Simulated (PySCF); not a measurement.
# Data sheet of F2Sb+ (SMILES [F][Sb+][F])

| quantity | value | level | conditions |
|---|---|---|---|
| highest occupied level | -18.82 eV | CAM-B3LYP/def2-TZVPD, PySCF | [1] |
| highest occupied level | -15.91 eV | PBE/def2-TZVPD, PySCF | [1] |
| mean static polarisability | 27.5 bohr³ | CAM-B3LYP/def2-TZVPD, PySCF | [1] |
| mean static polarisability | 28.8 bohr³ | PBE/def2-TZVPD, PySCF | [1] |
| orbital gap | 8.82 eV | CAM-B3LYP/def2-TZVPD, PySCF | [1] |
| orbital gap | 4.21 eV | PBE/def2-TZVPD, PySCF | [1] |

[1] gas phase, geometry B3LYP-D3(BJ)/def2-TZVP.

Each value carries the errors of the level beside it; levels differ from row to row.
